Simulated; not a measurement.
# SnO2: computed property card

SnO2:
Space group P-3m1 (No. 164); a = 3.2280 Å, b = 3.2280 Å, c = 5.5133 Å, α = 90.00°, β = 90.00°, γ = 120.00°

| atom | site | symmetry | x | y | z |
|---|---|---|---|---|---|
| Sn | 1a | -3m. | 0.0000 | 0.0000 | 0.0000 |
| O | 2d | 3m. | 0.3333 | 0.6667 | 0.1835 |

Space group P-3m1 (No. 164), CdI2 type; conventional cell a = b = 3.2280 Å, c = 5.5133 Å, α = β = 90.00°, γ = 120.00°.

Method: PBE in a plane-wave PAW code. Geometry: relaxed at this level of theory. Other levels are named where they apply.

Cell and energy:

```yaml
volume_per_atom: 16.58 Å³
density: 5.03 g/cm³
Formation energy from the elements (no fitted shifts): -1.44 eV/atom
```

Electronic structure:

```yaml
band_gap: 2.30 eV (indirect)
valence_band_maximum: on the K–Γ line, 38 % of the way from K
conduction_band_minimum: at Γ
smallest_direct_gap_on_the_standard_path: 2.64 eV
electron_effective_mass: 0.31, 0.31, 0.75 mₑ (principal values)
HSE06 gap on the PBE cell: 3.83 eV
```

The cell is a constructed one: a structure type filled with these elements; neither database checked (COD, Materials Project) lists it. It is not the phase usual at ambient conditions (space group No. 136). Symmetry was held in the PBE relaxation; its stability against distortions is not shown here. A crystal of weakly bound layers computed without a dispersion correction: the cell and the soft elastic constants depend strongly on that. The references are the lowest solids computed at this level, not always the standard phases (solids in place of the gases). Scalar-relativistic: spin–orbit coupling is off unless named, which matters more the heavier the elements.

Potentials: the later of the program's two PAW sets.
